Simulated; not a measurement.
WS₂:
```
CELL_PARAMETERS angstrom
      3.20019     0.00000     0.00000
      0.00000     5.72048     0.00000
      0.00000     0.00000    33.00000
ATOMIC_POSITIONS crystal
  W  0.75000 0.19869 0.50216
  W  0.25000 0.80131 0.49784
  S  0.25000 0.08461 0.55286
  S  0.75000 0.57989 0.54028
  S  0.75000 0.91539 0.44714
  S  0.25000 0.42011 0.45972
```
Free-standing layer in the xy plane with vacuum along z and no interaction between images.

In-plane strain on the PBE-relaxed layer, atoms relaxed; the unnamed program at the PBE level (PAW). Strained cells keep their symmetry and size, so buckling under compression is not allowed; words on stability below refer to the unstrained layer.

```
strain x / y (%)  ΔE (meV/atom)  tension xx (N/m)  tension yy (N/m)  thickness (Å)  work function (eV)
----------------  -------------  ----------------  ----------------  -------------  ------------------
-4 / -4                    47.7             -6.41             -6.80           3.55                5.48
-2 / -2                     ___               ___               ___            ___                 ___
-1 / 0                      1.1             -1.19             -0.21           3.50                5.60
0 / -1                      ___               ___               ___            ___                 ___
0 / 0                       0.0              0.00              0.00           3.49                5.64
0 / 1                       1.3              0.20              1.35           3.48                5.65
1 / 0                       1.0              1.05              0.19           3.48                5.68
2 / 2                      10.2              2.17              2.86           3.44                5.74
4 / 4                      35.8              3.09              4.68           3.38                5.74
```

Problem. Some entries are withheld; supply them.

Solution. 
- -2 / -2, ΔE (meV/atom): 11.7
- -2 / -2, tension xx (N/m): -2.94
- -2 / -2, tension yy (N/m): -3.40
- -2 / -2, thickness (Å): 3.52
- -2 / -2, work function (eV): 5.56
- 0 / -1, ΔE (meV/atom): 1.3
- 0 / -1, tension xx (N/m): -0.21
- 0 / -1, tension yy (N/m): -1.43
- 0 / -1, thickness (Å): 3.50
- 0 / -1, work function (eV): 5.63

Space group P2_1/m (1T′-type). The layer was typed in or built on a layer type; whether it exists free-standing was not checked. The PBE relaxation kept the symmetry of its start; whether a distortion lowers the energy is not shown. The run is not spin-polarised. Scalar-relativistic: spin–orbit coupling is off unless named, which matters more the heavier the elements.

Potentials: the later of the program's two PAW sets.
